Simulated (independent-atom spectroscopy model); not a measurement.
Simulated for a thin specimen: atoms × partial cross section (first Born approximation, Dirac-Hartree-Slater continuum), single scattering, no white lines or giant resonances. Listed are K, p, d and f edges from 35 to 3200 eV; where a pair is split by more than 0.35 of the window only the lower edge is given, and overlap of windows is ignored. Conditions: 100 keV beam, collection semi-angle 10 mrad, window 50 eV.

Q: Which composition gives this spectrum?

```tsv
edge (eV)	relative intensity
74	100.0
118	22.5
385	2.0
610	0.97
685	4.4
2389	0.063
```

In this model the signal per atom, relative to the largest, is 1.00 for the peak at 74, 0.0146 for the peak at 685.

A. Tl₂F
B. Tl₂F₃
C. TlF₃
D. TlF

A: C. Assignments: 74 Tl O3, 118 Tl N6,7, 385 Tl N5, 610 Tl N3, 685 F K, 2389 Tl M5. Intensity over signal per atom gives Tl 100.0/1.00 ≈ 100, F 4.4/0.0146 ≈ 300, in the ratio 1 : 3.
